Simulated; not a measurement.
# RbBi: what symmetry allows forces and stress to be

```xyz
2
Lattice="4.4546 0.0000 0.0000 0.0000 4.9700 0.0000 0.0000 0.0000 3.8233" Properties=species:S:1:pos:R:3 pbc="T T T"
Rb    2.2273    2.5487    1.9117
Bi    0.0000   -0.0636    0.0000
```

Theory: DFT PBEsol, scalar-relativistic, plane waves, PAW.

Plane waves to 420 eV, a k mesh through Γ of 8×8×10 on the computed 2-atom cell and Gaussian smearing (0.10 eV); no spin polarisation.

This distorted cell has space group Pmm2, with 4 operations.

Question: Without a calculation: in which directions can each atom feel a force?

Answer: A force must be left unchanged by every operation that keeps its atom in place, so it lies in the space that those operations leave fixed. Atoms that the group maps onto each other feel forces of one size.
| atom | site symmetry | operations at the site | equivalent to atom | allowed force (Cartesian) |
| --- | --- | --- | --- | --- |
| Rb1 | mm2 | 4 | 1 | along (0.00, 1.00, 0.00) |
| Bi2 | mm2 | 4 | 2 | along (0.00, 1.00, 0.00) |

That leaves 2 independent force components of 6, tied by 1 condition that the forces sum to zero, so 1 remains. A relaxation in this cell that keeps the symmetry moves the atoms in these directions alone.

Question: And the stress tensor?

Answer: It must be invariant under the point group, which leaves 3 independent components: yz, xz, xy vanish.

Question: Do the computed values obey this?

Answer: Yes. Forces (eV/Å):
```
Rb1  0.000 -0.208  0.000
Bi2  0.000  0.208  0.000
```

Stress (GPa, compression positive, xx yy zz yz xz xy): -1.86 0.21 -3.22 0.00 0.00 0.00. The program imposes the same operations on density, forces and stress, so this confirms the analysis and is no independent test of the calculation.

Spin–orbit coupling is left out, which can shift energies with elements as heavy as these.

Cost: the PBEsol single point behind this (2 atoms in its input) took 36 s of wall time on one thread (processor not recorded). The command was `dft run input.yaml --threads 1 --pin off --max-ram 1331MiB --backend cpu --events-out ev --progress --plain --runs-dir out`. The program was a development build.
